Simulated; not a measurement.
Consider the following.

Si$_{3}$N$_{4}$:
```
CELL_PARAMETERS angstrom
      7.60550     0.00000     0.00000
     -3.80275     6.58656     0.00000
      0.00000     0.00000     2.90564
ATOMIC_POSITIONS crystal
  Si 0.23063 0.82458 0.75000
  Si 0.76937 0.17542 0.25000
  Si 0.40604 0.23063 0.25000
  Si 0.59396 0.76937 0.75000
  Si 0.17542 0.40604 0.75000
  Si 0.82458 0.59396 0.25000
  N  0.33333 0.66667 0.75000
  N  0.66667 0.33333 0.25000
  N  0.96874 0.66969 0.75000
  N  0.03126 0.33031 0.25000
  N  0.29905 0.96874 0.25000
  N  0.70095 0.03126 0.75000
  N  0.33031 0.29905 0.75000
  N  0.66969 0.70095 0.25000
```

This is the r²SCAN-relaxed structure.

**Question.** All from r²SCAN (plane waves, PAW), unless another level is named. Estimate the Bader charges.

**Answer.** Si +3.21, N -2.41 to -2.40 e.

**Question.** And the electronic dielectric constant ε∞ (DFPT)?

**Answer.** 3.98 (xx = yy), 4.06 (zz).

**Question.** What about the Born charges (a third of the trace)?

**Answer.** Si +3.37, N -2.55 to -2.52 e.

Space group P6_3/m. The cell was relaxed with r²SCAN under the symmetry of its start; phonons on a q-mesh show no instability.

Potentials: the earlier of the program's two PAW sets. The files were generated under PBE; for other functionals the program regenerates the frozen cores, and for LDA and PBEsol the local potential too.
